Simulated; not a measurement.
Cs2AgBiBr6:
```
CELL_PARAMETERS angstrom
      0.00000     5.67212     5.67212
      5.67212     0.00000     5.67212
      5.67212     5.67212     0.00000
ATOMIC_POSITIONS crystal
  Bi 0.00000 0.00000 0.00000
  Ag 0.50000 0.50000 0.50000
  Cs 0.25000 0.25000 0.25000
  Cs 0.75000 0.75000 0.75000
  Br 0.25185 0.74815 0.25185
  Br 0.25185 0.74815 0.74815
  Br 0.74815 0.25185 0.74815
  Br 0.74815 0.25185 0.25185
  Br 0.25185 0.25185 0.74815
  Br 0.74815 0.74815 0.25185
```

Relaxed with r²SCAN.

Q: Decompose the optical modes at the zone centre into irreducible representations, and say which are infrared and Raman allowed.

A: Point group m-3m: Γ_opt = A1g + Eg + T1g + 4T1u + 2T2g + T2u. Infrared: T1u. Raman: A1g, Eg, T2g.

Q: Assign frequencies (DFPT, DFT-r²SCAN with PAW potentials; without the LO–TO term).

A: T1g 12i, T2g 35, T1u 35, T2u 44, T1u 54, T2g 69, T1u 96, Eg 132, T1u 138, A1g 174 cm⁻¹.

Space group Fm-3m. Symmetry was held in the r²SCAN relaxation; phonons show weakly imaginary modes. The run is not spin-polarised. Spin–orbit coupling is left out wherever it is not named.

Potentials: the later of the program's two PAW sets.
